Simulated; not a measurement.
YOF in space group R-3m (No. 166; Y on 6c, O on 6c, F on 6c) at seven volumes, LDA in a plane-wave PAW code, shape and atoms relaxed at each. One row is withheld.

| V (Å³/atom) | P (GPa) | gap on the k-mesh (eV) |
|---|---|---|
| 11.360 | 18.67 | 5.10 |
| 11.735 | 11.39 | 5.05 |
| 12.109 | 5.23 | 5.01 |
| 12.484 | 0.00 | 4.96 |
| 12.858 | -4.40 | 4.91 |
| 13.233 | ? | ? |
| 13.608 | -10.99 | 4.83 |

Q: Fit the shown pressures and predict the withheld one.

A: Third-order Birch–Murnaghan: P = (3/2)B₀(x^(7/2) − x^(5/2))[1 + (3/4)(B′ − 4)(x − 1)] with x = (V₀/V)^(2/3). Least squares on the six rows gives V₀ = 12.485 Å³/atom, B₀ = 157.6 GPa, B′ = 4.84. At V = 13.233, x = 0.9620 and P = -7.97 GPa. The run itself gave -8.05 GPa.

Q: Do the same for the gap.

A: A parabola in y = ln(V/V₀) gives E_g = 4.96 + (-1.5)y + (0)y² eV; at y = 0.0582 that is 4.87 eV. The run gave 4.87 eV.

The first step of the workflow began from a Materials Project structure, measured or hypothetical; the Crystallography Open Database files this formula in space group No. 166, but the cells were not matched. Whether it is the stable phase at ambient conditions was not checked. The cell was relaxed with LDA under the symmetry of its start; whether a distortion lowers the energy is not shown. The run is not spin-polarised. Scalar-relativistic: spin–orbit coupling is off unless named, which matters more the heavier the elements.

Potentials: the earlier of the program's two PAW sets. The files were generated under PBE; for other functionals the program regenerates the frozen cores, and for LDA and PBEsol the local potential too.
